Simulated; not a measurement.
**What moves the field gradients of YCu6ClO8?**

Cell of run 1: a computed structure from the Materials Project (it need not be an observed phase), taken as it stands.

Space group Fm-3m (No. 225); a = 9.2926 Å.

| site | Wyckoff | site symmetry | x | y | z |
| --- | --- | --- | --- | --- | --- |
| Y | 4a | m-3m | 0.0000 | 0.0000 | 0.0000 |
| Cu | 24d | m.mm | 0.2500 | 0.2500 | 0.0000 |
| Cl | 4b | m-3m | 0.5000 | 0.5000 | 0.5000 |
| O | 32f | .3m | 0.6445 | 0.6445 | 0.8555 |

One atom of each set is listed; the run and its k-mesh use a cell of 16 atoms with edges of 6.57, 6.57, 6.57 Å.

All runs are DFT with the program (plane waves and PAW, scalar-relativistic unless spin–orbit coupling is named, Γ-centred meshes, Fermi–Dirac smearing where given) in this cell.

Run 1: PBE, atoms as given; 420 eV, 6×6×6 k-points, smearing 0.05 eV.
Run 2: r2SCAN, atoms as given; 500 eV, 6×6×6 k-points, smearing 0.05 eV.
Run 3: PBEsol, atoms as given; 420 eV, 6×6×6 k-points, smearing 0.05 eV.

```
run   Cu V_zz (η)     O V_zz (η)
  1  -5.11 (0.11)  -12.74 (0.00)
  2             ?              ?
  3  -5.06 (0.12)  -12.62 (0.00)
```

V_zz in 10²¹ V/m²; 2 of the 4 sets of like atoms are followed.

Problem. Estimate the row of run 2.

Solution. Cu: -5.19 (0.12); O: -13.12 (0.00). It lies nearest to run 1, from whose tensors on these sites it differs by 0.38 at most (largest principal value of the difference, on O).

Without spin–orbit coupling (the program notes it for Y) the gradients can shift by some per cent, and by up to a factor of two, as the program warns. Semilocal functionals can leave a metal where correlation in the d or f shell opens a gap in the real compound, and that would change the values at and beside Cu. In runs 1, 2, 3 there is no gap above 0.1 eV, so the gradients can move by 10 % or more with the k-mesh. The cell isn't the equilibrium one in runs 2, 3 (calculated pressure -6, -7 GPa), and the entry's cell may itself be off.

Timing: 3 timed runs behind this (inputs of 16 atoms) took 34 to 65 s of wall time each, on one thread of Arm Neoverse V1. Launch command: `dft run input.yaml --threads 1 --pin off --max-ram 2560MiB --backend cpu --events-out ev --progress --plain --runs-dir out`. The hosts were shared, and the program was a development build.
